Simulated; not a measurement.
A distorted cell of HgS (zinc blende):

```
CELL_PARAMETERS angstrom
      0.00000     2.99937     2.99937
      2.99937     0.00000     2.99937
      2.99937     2.99937     0.00000
ATOMIC_POSITIONS crystal
  S  0.25000 0.25000 0.25000
  Hg 0.00000 0.00000 0.00000
```

Calculation: r2SCAN (plane waves to 500 eV, PAW, scalar-relativistic). k mesh 10×10×10 (Γ-centred), Fermi-Dirac smearing 0.05 eV. The energy includes the smearing's −TS. Stress and pressure are positive under compression. At this level the bands of HgS touch or barely overlap. HgS was relaxed with its symmetry unable to fall. Spin-orbit coupling is left out, though Hg is heavy.

**Question.** Give the stress tensor in GPa and the pressure.

**Answer.** 
```
   -1.9      0.0      0.0
    0.0     -1.9      0.0
    0.0      0.0     -1.9
```
The pressure, a third of the trace, is -1.9 GPa.

**Question.** It is the relaxed cell scaled evenly to V/V₀ = 1.036, atoms relaxed where free. What is its energy relative to the relaxed cell?

**Answer.** 6 meV/atom.

(Under strain, the slope of the energy per volume gives the stress and its curvature an elastic modulus.)
